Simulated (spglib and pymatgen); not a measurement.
Space group R-3m, hexagonal axes (No. 166); a = b = 3.6657 Å, c = 19.6073 Å, α = β = 90.00°, γ = 120.00°

```tsv
atom	site	symmetry	x	y	z
Ni	3a	-3m	0.0000	0.0000	0.0000
Br	6c	3m	0.0000	0.0000	0.2611
```

Task: What layers does a cut along (110) meet, and what is the surface unit cell?

Result: Surface mesh 6.349 Å × 6.870 Å, angle 107.9°, area 41.50 Å². The stacking repeats (up to a lateral shift) every 1.833 Å. Layers (atoms within 0.1 Å grouped), per mesh:

```
layer  height (Å)   atoms  gap to next (Å)
-----  ----------  ------  ---------------
1            0.00  Br2 Ni             1.83
```

The structure is the DFT-relaxed one (GGA, GGA+U or r2SCAN) of Materials Project entry mp-27637. (spglib and pymatgen; tolerance 0.01 Å.)
